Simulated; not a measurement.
TiVS2:
```
CELL_PARAMETERS angstrom
      5.77786     0.00000     0.00000
      0.00000     3.47214     0.00000
     -0.01222     0.00000     6.08867
ATOMIC_POSITIONS crystal
  S  0.83698 0.50000 0.25461
  Ti 0.00000 0.00000 0.00000
  S  0.16302 0.50000 0.74539
  V  0.00000 0.00000 0.50000
  S  0.33698 0.00000 0.25461
  Ti 0.50000 0.50000 0.00000
  S  0.66302 0.00000 0.74539
  V  0.50000 0.50000 0.50000
```
The run is spin-polarised.

This is the r²SCAN+D4-relaxed structure.

Task: All from r²SCAN+D4 in a plane-wave PAW code, unless another level is named. Predict the magnetic order.

Result: antiferromagnetic.

Task: And the Bader charges?

Result: S -1.38, Ti +1.48, V +1.28 e.

Space group C2/m. A made-up cell: these elements were put on the sites of a structure type; neither database checked (COD, Materials Project) lists it. Its standing as an ambient phase is unchecked. The cell was relaxed with r²SCAN+D4 under the symmetry of its start, as lowered by the spin order; its stability against distortions is not shown here. Magnetic state: antiferromagnetic, chosen from 5 collinear starts compared on coarse meshes (ties went to the first, and starts can fall back to one state), not a proven ground state. Other orbital occupations within this spin state were not tried. No Hubbard U is applied.

Potentials: the later of the program's two PAW sets.
